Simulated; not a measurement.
Here is the system:

Starting cell, hypothetical Ir (diamond):

```
CELL_PARAMETERS angstrom
      0.00000     5.50616     5.50616
      2.75308     2.75308     5.50616
      2.75308     2.75308     0.00000
ATOMIC_POSITIONS crystal
  Ir 0.00000 0.75000 0.75000
  Ir 0.50000 0.75000 0.75000
  Ir 0.00000 0.50000 0.50000
  Ir 0.50000 0.50000 0.50000
```

The atoms are displaced by Q × the pattern below (from a DFPT mode at X = (0.5, 0.5, 0.0), largest move 1; Q in Å), at fixed cell. It is one choice among 2 degenerate patterns. (q is in reciprocal vectors of the primitive cell; the cell shown is doubled to hold the pattern.)

| atom | x | y | z |
|---|---|---|---|
| Ir1 | -0.347 | -0.938 | 0.000 |
| Ir2 | 0.347 | 0.938 | 0.000 |
| Ir3 | 0.938 | 0.347 | 0.000 |
| Ir4 | -0.938 | -0.347 | 0.000 |

The numbers are results of PBEsol (plane waves to 420 eV, PAW, scalar-relativistic), not measurements. k mesh 15×15×15 (Γ-centred), Fermi-Dirac smearing 0.05 eV. The energy includes the smearing's −TS. Left out: 4 of 13 points, with atoms too close for the PAW data. With partly filled bands, energies and forces of such displacements shift with the k mesh and the smearing. Ir is run without spin polarisation. Ir was placed on the diamond prototype; in this space group it isn't among the measured cells at hand, so it is a hypothetical phase, unless it forms under other conditions; the measured ambient cells at hand have space group No. 225. Ir was relaxed with its symmetry unable to fall. Spin-orbit coupling is left out, though Ir is heavy. ΔE is measured from the undisplaced structure.

The scan covers Q from -0.187 to 0.187 Å in 9 points.

Question: Which space group does the distorted structure have?

Answer: P222_1 (No. 17), lowered from Fd-3m.

Question: What is the energy change at Q = 0.187 Å?

Answer: 2325 meV/cell.

Question: What harmonic wavenumber does the curvature at Q = 0 give?

Answer: 202 cm⁻¹.

(For displaced atoms, the force is minus the slope of the energy, and its curvature is a force constant, which sets phonon frequencies.)
